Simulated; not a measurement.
Level of theory: DFT PBE, scalar-relativistic, plane waves, PAW. Plane waves to 420 eV, an 8×8×6 mesh through Γ for the 4-atom cell and 0.02 eV Gaussian smearing; no spin polarisation.

Energies over the elements count from the elements' standard structures at the same level, with no fitted energy shifts. The references include grey tin.

Task: Propose a candidate for a tetragonal narrow-gap semiconductor with formula Sn₂SeS, with a gap near 0.3 eV, a formation energy near −0.41 eV/atom and about 26 Å³ per atom, in a cell of 4 atoms. Its symmetry should be P4/mmm (No. 123).

Result: Sn₂SeS, space group P4/mmm (No. 123). Sn on its first site has 4 S at 2.98 Å and 2 Se at 2.98 Å; Sn on its second site is surrounded by 4 Se at 2.98 Å and 2 S at 2.98 Å; Se has 6 Sn at 2.98 Å; around S lie 6 Sn at 2.98 Å.

```
CELL_PARAMETERS angstrom
4.21382 0.00000 0.00000
0.00000 4.21382 0.00000
0.00000 0.00000 5.96228
ATOMIC_POSITIONS crystal
Sn 0.00000 0.00000 0.00000
Sn 0.50000 0.50000 0.50000
Se 0.00000 0.00000 0.50000
S 0.50000 0.50000 0.00000
```

The volume per atom is 26.47 Å³, the density is 5.47 g/cm³ and the formation energy is −0.410 eV/atom. The gap on the 8×8×6 mesh of the 4-atom cell is 0.28 eV.

The structure comes from a generated guess, relaxed at this level; another structure or a mixture of phases may lie lower. Other answers may fit too; this one was computed.

Kohn–Sham gaps at this level usually fall short of measured ones. The reference forms of S and Se are held partly by dispersion forces, which this level lacks. Small gaps are read on the mesh alone, and bands can cross between its points. Symmetry constrained the relaxation, so the result can be a saddle point. Another cell of Sn2SeS relaxed alike, in Pm, lies 20 meV/atom lower, so this cell isn't the stable form at this level.

Wall-clock times with 4 atoms in the input, where recorded: PBE single point, 3 s; PBE cell relaxation (2 runs), 17 s to 3.3 min each. They ran on one thread of AMD EPYC 7R43 (Zen 3). Launch command: `dft run input.yaml --threads 1 --pin off --max-ram 3072MiB --backend cpu --events-out ev --progress --plain --runs-dir out`. The times give a sense of scale, and aren't a controlled comparison. The hosts were shared, so the times are rough. The program was a development build.
